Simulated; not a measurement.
One crystal and one scan (frozen-phonon scan) at two levels, PBEsol (plane waves to 420 eV, PAW, scalar-relativistic) and PBE (plane waves to 420 eV, PAW, scalar-relativistic), each from its own relaxed cell and on its own mesh. The cell shown is that of PBEsol.

Relaxed hypothetical Zr (diamond):

```
CELL_PARAMETERS angstrom
      0.00000     6.13721     6.13721
      3.06861     3.06861     6.13721
      3.06861     3.06861     0.00000
ATOMIC_POSITIONS crystal
  Zr 0.00000 0.25000 0.25000
  Zr 0.50000 0.25000 0.25000
  Zr 0.00000 0.00000 0.00000
  Zr 0.50000 0.00000 0.00000
```

The atoms are displaced by Q × the pattern below (from a DFPT mode at X = (0.5, 0.5, 0.0), largest move 1; Q in Å), at fixed cell. It is one choice among 2 degenerate patterns. (q is in reciprocal vectors of the primitive cell; the cell shown is doubled to hold the pattern.)

| atom | x | y | z |
|---|---|---|---|
| Zr1 | 0.000 | 1.000 | 0.000 |
| Zr2 | 0.000 | -1.000 | 0.000 |
| Zr3 | 1.000 | 0.000 | 0.000 |
| Zr4 | -1.000 | 0.000 | 0.000 |

Zr is run without spin polarisation. Zr was placed on the diamond prototype; in this space group it isn't among the measured cells at hand, so it is a hypothetical phase, unless it forms under other conditions; the measured cells at hand have space group No. 194 (hcp, the ambient phase) or 229 (bcc, the high-temperature phase). Zr was relaxed with its symmetry unable to fall. With partly filled bands, energies and forces of such displacements shift with the k mesh and the smearing. Percentages come from the unrounded values. Both scans cover Q from -0.660 to 0.660 Å.

Results of PBEsol:

| Item | Result |
|---|---|
| Lattice constant a (Å) | 6.137 |
| Energy at Q = 0.660 Å (meV/cell) | -4276 |
| Harmonic wavenumber from the curvature (finite differences) (cm⁻¹ (negative: imaginary)) | -159 |
| Space group of the distorted cell | P4_12_12 (No. 92), lowered from Fd-3m |
| Symmetry of the curve | even: the same for both signs |

Question: Estimate the PBE values.

Answer: 
```tsv
quantity	PBE	PBEsol − PBE
Lattice constant a (Å)	6.278	-0.141 (-2.2 %)
Energy at Q = 0.660 Å (meV/cell)	-4004	-272 (-6.8 %)
Harmonic wavenumber from the curvature (finite differences) (cm⁻¹ (negative: imaginary))	-152	-7 (-4 %)
```

PBEsol gives the lower value for: lattice constant a; energy at Q = 0.660 Å; harmonic wavenumber from the curvature. Both give the same space group of the distorted cell: P4_12_12 (No. 92), lowered from Fd-3m.

(A displaced cell: forces are minus the slopes of the energy, force constants its curvatures, and phonons follow from these.)
